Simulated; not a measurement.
A comparison from first-principles data. Bulk modulus and its pressure derivative give the pressure that a small compression needs; a soft, simple solid makes a sensitive pressure gauge, a stiff one a good anvil or seat.

The reference row is fcc Au. Hydrostatic compression by 3 % of the volume (V₀/V = 1.0309), no change of phase.

Where the numbers come from: B₀, B₀′: r²SCAN, Birch–Murnaghan fit of energy against volume; volume per atom: r²SCAN, relaxed cell.

Runs started from generated or typed cells of the structure named: fcc Au. Whether these are the forms stable at ambient conditions was not checked: YTl (CsCl type); NbB2 (P6/mmm, hP3); BaAu2 (P6/mmm, hP3); Li2Pt (P6/mmm, hP3); YHg2 (P6/mmm, hP3). Spin–orbit coupling is left out unless named.

Working rules: linear estimate = B₀ × compression; P = (B₀/B₀′)[(V₀/V)^B₀′ − 1]; modulus under load = B₀ + B₀′P; relative pressure = P/P_ref.

| crystal | B₀ (GPa) | B₀′ | V (Å³/atom) | linear estimate (GPa) | Murnaghan pressure (GPa) | modulus there (GPa) | pressure (relative) |
|---|---|---|---|---|---|---|---|
| YTl (CsCl type) | 61.3 | 5.0 | 26.95 | 1.8 | 2.015 | 71.4 | 0.40 |
| fcc Au, reference | 153 | 5.9 | 17.53 | 4.6 | 5.100 | 183 | 1.00 |
| NbB2 (P6/mmm, hP3) | 294 | 4.0 | 9.23 | 8.8 | 9.514 | 332 | 1.03 |
| BaAu2 (P6/mmm, hP3) | 44.9 | 3.5 | 28.37 | 1.3 | 1.442 | 49.9 | 0.28 |
| Li2Pt (P6/mmm, hP3) | 67.5 | 4.1 | 13.27 | 2.0 | 2.188 | 76.5 | 0.43 |
| YHg2 (P6/mmm, hP3) | 68.5 | 4.1 | 23.90 | 2.1 | 2.220 | 77.6 | 0.44 |

Task: One entry in the column «pressure (relative)» was worked out wrongly. Which, and what should it be?

Result: The row of NbB2 (P6/mmm, hP3) shows 1.03. From its own inputs, relative pressure: 9.514/5.100 = 1.87. The other rows agree with the rules.

With the correction: In order of relative pressure, highest first: NbB2 (P6/mmm, hP3) (1.87 ± 0.094), fcc Au (1.00 ± 0.050), YHg2 (P6/mmm, hP3) (0.44 ± 0.022) ≈ Li2Pt (P6/mmm, hP3) (0.43 ± 0.022), YTl (CsCl type) (0.40 ± 0.020), BaAu2 (P6/mmm, hP3) (0.28 ± 0.014). The ± follows from allowances picked for this note (B₀ 5 %, B₀′ 0.4), carried to first order and added in quadrature, each row's own inputs moving alone; ≈ joins neighbours closer than their two ± added in quadrature. At the edge of that rule, so that a last digit could turn the call: Li2Pt (P6/mmm, hP3) and YTl (CsCl type).

B₀′ is the least certain number of such a fit, often by half a unit. Where several phases of a formula are at hand, those over 0.1 eV/atom above the lowest were not drawn (by r²SCAN where it compared them, else by the largest value; a layered or molecular lowest phase counts only with a dispersion term); other phases could lie lower still. Values belong to the structures named, which need not be the stable ones; other polymorphs differ. Rows were sampled with a lean to familiar crystals, related or not, whatever their agreement with measurement; tables with many equal figures were not kept. Limits of the draw: no layered crystals, B₀′ of 2 to 8; no unfamiliar magnets, and cubic perovskites only if shown or known to be stable. As a rule kept out of such tables: 4f compounds, open-shell compounds run without a Hubbard term, cells found unstable in the tests at hand, cells close to a higher symmetry, and runs set to a pressure or over 12 % in volume from the crystal's fullest run.
